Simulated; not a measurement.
# GaAs, first-principles data

GaAs:
```xyz
2
Lattice="3.3125 0.0000 0.0000 0.0000 3.3125 0.0000 0.0000 0.0000 3.3125" Properties=species:S:1:pos:R:3 pbc="T T T"
Ga     0.0000     0.0000     0.0000
As     1.6562     1.6562     1.6562
```

Space group Pm-3m (No. 221), CsCl type; conventional cell a = b = c = 3.312 Å, α = β = γ = 90.00°.

Method: DFT-PBEsol with PAW potentials. The cell and atoms are relaxed at this level. Other levels are named where they apply.

**Cell and energy**

```yaml
volume_per_atom: 18.17 Å³
density: 6.61 g/cm³
Formation energy from the elements (no fitted shifts): 0.16 eV/atom
```

**Electronic structure**

```yaml
electronic_character: metallic (no gap)
Density of states at the Fermi level: 0.51 states/eV per atom (mean over ±0.08 eV)
Gap with spin–orbit coupling: none (metallic)
```

**Mechanics**

```yaml
Bulk modulus (Birch–Murnaghan fit): 735 kbar
Pressure derivative B′: 4.1
Elastic constants (relaxed ions, GPa): C11 = 64.0, C12 = 75.3, C44 = 17.8
mechanical_stability: unstable (C has a negative eigenvalue)
```

**Phonons**

```yaml
highest_zone_centre_frequency: 11.4 meV
zone_centre_stability: no imaginary mode at Γ
```

The cell is a constructed one: a structure type filled with these elements; neither database checked (COD, Materials Project) lists it. It is not the phase usual at ambient conditions (space group No. 216). The cell was relaxed with PBEsol under the symmetry of its start. As this level gives no gap, shear constants depend on the k-mesh and smearing (Fermi–Dirac, 0.1 eV here). As this level gives no gap, phonon frequencies hold no LO–TO term and depend on the k-mesh and smearing (Fermi–Dirac, 0.1 eV here). On the denser mesh and wider smearing of the elastic run this cell carries a stress of 0.3 GPa. The references are the lowest solids computed at this level, not always the standard phases. Scalar-relativistic: spin–orbit coupling is off unless named, which matters more the heavier the elements.

Potentials: the earlier of the program's two PAW sets. The files were generated under PBE; for other functionals the program regenerates the frozen cores, and for LDA and PBEsol the local potential too.
